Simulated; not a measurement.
With PBE (plane waves, PAW), Te2W in the hexagonal phase (P6_3/mmc; Te on 4f, W on 2c) relaxes to a = 3.559 Å, c = 15.422 Å. Te has 3 nearest neighbours from 2.74 Å (trigonal pyramidal); W has 6 nearest neighbours from 2.74 Å (trigonal prismatic). Its formation energy from the elements is -0.070 eV/atom, with no fitted shifts.

It is gapped at this level: 1.00 eV (smallest direct gap 1.01 eV). The valence maximum lies at K and the conduction minimum on the K–Γ line, 43 % of the way from K (6 equivalent valleys). The electron mass is 0.37, 0.59, 0.67 mₑ (principal values). The hole mass is 0.40, 0.40, 2.0 mₑ (principal values).

The workflow started from a Materials Project entry (that database holds measured and hypothetical structures alike); the Crystallography Open Database copy checked does not list it. COD files the formula under space group No. 31. Whether it is the stable phase at ambient conditions was not checked. The cell was relaxed with PBE under the symmetry of its start; whether a distortion lowers the energy is not shown. No spin polarisation was allowed. A crystal of weakly bound layers computed without a dispersion correction: the cell and the soft elastic constants depend strongly on that. The references are the lowest solids computed at this level, not always the standard phases. Spin–orbit coupling is left out wherever it is not named.

Potentials: the later of the program's two PAW sets.
